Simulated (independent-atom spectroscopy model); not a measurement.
Simulated ion backscattering from a thin film (Rutherford cross sections with L'Ecuyer screening, mean atomic weights, no energy loss or resonances); ideal resolution, and atoms about as light as the ion give no peak. Conditions: 2 MeV ⁴He ions, scattering angle 120°.

Q: Which composition gives this spectrum?

| energy (keV) | relative intensity |
| --- | --- |
| 1179 | 0.70 |
| 1469 | 4.3 |
| 1530 | 2.6 |
| 1819 | 100.0 |

In this model the signal per atom, relative to the largest, is 0.0420 for the peak at 1179, 0.128 for the peak at 1469, 0.157 for the peak at 1530, 1.00 for the peak at 1819.

A. K₂Na₂Sc₃I₅
B. K₂Na₂ScI₆
C. K₂NaScI₆
D. K₂Na₂ScI₅

A: C. Assignments: 1179 Na, 1469 K, 1530 Sc, 1819 I. Intensity over signal per atom gives Na 0.70/0.0420 ≈ 17, K 4.3/0.128 ≈ 33, Sc 2.6/0.157 ≈ 17, I 100.0/1.00 ≈ 100, in the ratio 1 : 2 : 1 : 6.
